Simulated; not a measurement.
The cell whose phonons are given is a generated cell of Te: the first start was made by placing the elements on the sites of a structure type, and the end was not matched to a known phase here, so it may be hypothetical. Known forms of Te include space group No. 152.

Phonons of a relaxed structure of Te by density-functional perturbation theory (low response-accuracy setting, no LO–TO term) at Γ and zone-boundary points with q components 0 or ½ of the primitive reciprocal vectors. Computed with PBEsol (plane waves to 420 eV, PAW, scalar-relativistic). Γ-centred k-mesh 12×12×12, Fermi–Dirac smearing 0.05 eV. The values are rounded to 5 cm⁻¹; in metals and narrow-gap cells they move by 10 % and more with mesh and smearing.

```
CELL_PARAMETERS angstrom
      2.18934    -2.26253     0.00000
      2.18934     2.26253     0.00000
      0.00000     0.00000     3.14789
ATOMIC_POSITIONS crystal
  Te 0.00000 0.00000 0.50000
```

Space group Cmmm (No. 65).

```csv
q,wavenumbers (cm⁻¹; i marks imaginary)
Γ,0 (×3)
"S (½, 0, 0)","50 (×2), 115"
"Y (½, ½, 0)","65, 125, 130"
"Z (0, 0, ½)","50 (×2), 110"
```

What do these wavenumbers say about the structure?

No instability shows at these points (nothing beyond 15i cm⁻¹, the threshold used here). Other wavevectors were not sampled, so this does not prove stability.

No spin polarisation in the result.
